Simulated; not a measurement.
## CsCl-type FrCl, explained

Computed with an electronic-structure code (plane waves, PAW, 600 eV cutoff): PBE, scalar-relativistic, no spin polarisation, Γ-centred 8×8×8 mesh, 0.05 eV Gaussian smearing. The datasets are the program's generated set soft_2.

The start was a prototype's sites filled with these elements, not a measured cell.

The relaxed structure (symmetry read at 0.01 Å). Symmetry: Pm-3m, No. 221, cubic system. The conventional cell has a = 4.293 Å, b = 4.293 Å, c = 4.293 Å, α = 90.00°, β = 90.00°, γ = 90.00°. Fr (site symmetry m-3m) is surrounded by 8 Cl at 3.72 Å. Around Cl (site symmetry m-3m) lie 8 Fr at 3.72 Å. (Neighbours are counted to 15 % beyond the shortest distance.)

Task: Should it be a metal or an insulator?

Result: Formal charges Fr⁺, Cl⁻ balance and leave closed shells on every ion, so a band insulator is expected, and the gap is 4.34 eV.

Task: What kind of gap is it?

Result: It is direct, 4.34 eV. Within 0.6 eV of the edges the projected states are 97 % Cl 3p at the top of the valence band and 81 % Fr 7s at the bottom of the conduction band. Crossing the gap moves an electron from the anion's filled p shell to the metal's empty orbitals, as in ionic insulators.

Task: How ionic is it?

Result: Bader charges against formal ones: Fr +0.85 (+1), Cl −0.85 (−1). The cations give up 85 % of the formal charge; Bader charges stay under formal ones because the anions' density reaches into the cations' basins, though a share this high marks a strongly ionic bond.

Task: How stiff is it, in energy terms?

Result: B0·V0 = 13.9 GPa × 39.60 Å³ = 3.43 eV/atom sets the scale: near the minimum ΔE ≈ ½ B0 V0 x², with x = V/V0 − 1, and a pressure of 0.14 GPa squeezes the volume by about 1 %. At the ends of the curve: x = −5.6 % predicts 5.4 meV/atom and the run gives 6.1; x = +9.9 % predicts 16.7 meV/atom and the run gives 13.8. Compression costs more and expansion less than the parabola says, since the crystal stiffens as it shrinks; B0′ measures that.

Task: Which Debye temperature follows from the elastic moduli?

Result: K = 14.0 GPa and G = 7.1 GPa (Hill). With a density of 5.425 g/cm³ (mean mass 129.2 u, 39.56 Å³/atom), K = 13.95 and G = 7.12 GPa from the unrounded constants, v_l = √((K + 4G/3)/ρ) = 2080 m/s and v_t = √(G/ρ) = 1150 m/s. The mean [(1/v_l³ + 2/v_t³)/3]^(−1/3) is 1280 m/s, and θ_D = (ħ/k_B)(6π²/V)^(1/3) v_m ≈ 112 K, with V the volume an atom.

All results together:

| Item | Value |
| --- | --- |
| Volume | 39.56 Å³/atom |
| Band gap | 4.34 eV |
| Smallest direct gap | 4.34 eV |
| Bader charges | Fr 0.85; Cl -0.85 e |
| Formation energy from the elements (0 K, uncorrected) | -1.89 eV/atom |
| Bulk modulus (Birch–Murnaghan) | 13.9 GPa |
| Pressure derivative B0′ | 5.2 |
| Shear modulus (Hill) | 7.1 GPa |
| Young's modulus | 18.3 GPa |
| Poisson's ratio | 0.28 |
| Elastically stable | yes |

Semilocal functionals underestimate band gaps, commonly by a third or more. Scalar-relativistic only: spin–orbit splittings of the heavy atoms' levels are missing.

Wall-clock times with 2 atoms in the input, where recorded: PBE single point (8 runs), 1.8 to 10 s each; PBE elastic-constant run, 13 s. They ran on 2 threads of Arm Neoverse V2. Launch command: `dft run input.yaml --threads 2 --pin off --max-ram 3072MiB --backend cpu --events-out ev --progress --plain --runs-dir out`. The times give a sense of scale, and aren't a controlled comparison. The hosts were shared with other jobs. The program was a development build.
